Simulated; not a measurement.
CuGe2N3:
```
CuGe2N3
1.0
    4.79583    -2.77003     0.00000
    4.79583     2.77003     0.00000
    0.00000     0.00000     5.22813
Cu Ge N
2 4 6
Cartesian
  4.79583  -0.89418   5.20840
  4.79583   0.89418   2.59433
  6.37192   1.84782   0.04337
  3.21974  -1.84782   2.65743
  3.21974   1.84782   0.04337
  6.37192  -1.84782   2.65743
  1.76886  -0.83303   3.37079
  7.82281   0.83303   0.75673
  7.82281  -0.83303   3.37079
  1.76886   0.83303   0.75673
  4.79583  -1.07760   3.18765
  4.79583   1.07760   0.57358
```

Relaxed with PBE. Special points in fractions of this cell's reciprocal vectors: Γ (0.000, 0.000, 0.000); Y (0.500, 0.500, 0.000); F0 (0.333, 0.667, 0.000); Δ0 (-0.333, 0.333, 0.000); Z (0.000, 0.000, 0.500); B0 (-0.333, 0.333, 0.500); G0 (0.333, 0.667, 0.500); T (0.500, 0.500, 0.500); S (0.000, 0.500, 0.000); R (0.000, 0.500, 0.500).

List the band energies nearest the Fermi level at these points for PBE in a plane-wave PAW code.

In eV from the Fermi level; about four levels below and three above (degenerate sets whole), none deeper than 8.9 eV; points with the same levels are listed once.

```
k                     below                above
--  -----------------------  -------------------
Γ   -0.65 -0.41 -0.28 -0.13       2.12 3.31 3.31
Y   -0.84 -0.67 -0.32 -0.10       1.71 3.13 3.25
F0  -0.87 -0.60 -0.24 -0.05       2.07 2.43 3.00
Z   -0.77 -0.77 -0.28 -0.28  2.04 2.04 2.36 2.36
B0  -0.69 -0.69 -0.27 -0.27  2.28 2.28 2.59 2.59
T   -0.89 -0.89 -0.29 -0.29  2.18 2.18 3.35 3.35
S   -0.88 -0.78 -0.26 -0.10       2.12 2.48 3.40
R   -0.60 -0.60 -0.25 -0.25  2.35 2.35 2.87 2.87
```

Space group Cmc2_1. The first step of the workflow began from a Materials Project structure, measured or hypothetical; the Crystallography Open Database copy checked does not list it. Whether it is the stable phase at ambient conditions was not checked. Symmetry was held in the PBE relaxation; its stability against distortions is not shown here. The run is not spin-polarised. This run gives a metal with no gap: the spacing between the levels below and above at these points is not a band gap. A small band overlap can be real or an error of a semilocal functional. Scalar-relativistic: spin–orbit coupling is off unless named, which matters more the heavier the elements.

Potentials: the later of the program's two PAW sets.
